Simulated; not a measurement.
Sn (body-centred tetragonal, space group No. 139) at seven volumes, LDA (plane waves, PAW), shape and atoms relaxed at each. One row is withheld.

```json
[
 {"V (Å³/atom)": "23.521", "P (GPa)": "6.93"},
 {"V (Å³/atom)": "24.297", "P (GPa)": "4.21"},
 {"V (Å³/atom)": "25.072", "P (GPa)": "1.93"},
 {"V (Å³/atom)": "25.847", "P (GPa)": "0.00"},
 {"V (Å³/atom)": "26.623", "P (GPa)": "-1.63"},
 {"V (Å³/atom)": "27.398", "P (GPa)": "?"},
 {"V (Å³/atom)": "28.174", "P (GPa)": "-4.15"}
]
```

Task: Fit the shown pressures and predict the withheld one.

Result: P = (3/2)B₀(x^(7/2) − x^(5/2))[1 + (3/4)(B′ − 4)(x − 1)] with x = (V₀/V)^(2/3). Least squares on the six rows gives V₀ = 25.847 Å³/atom, B₀ = 58.9 GPa, B′ = 4.68. At V = 27.398, x = 0.9619 and P = -3.00 GPa. The run itself gave -3.00 GPa.

Space group I4/mmm (body-centred tetragonal). The cell is hypothetical: its c axis is longer than a, whereas in tin's known high-pressure body-centred tetragonal phase c is shorter than a. The LDA relaxation kept the symmetry of its start. At this level the phase is mechanically unstable. Scalar-relativistic: spin–orbit coupling is off unless named, which matters more the heavier the elements.

Potentials: the earlier of the program's two PAW sets. The files were generated under PBE; for other functionals the program regenerates the frozen cores, and for LDA and PBEsol the local potential too.
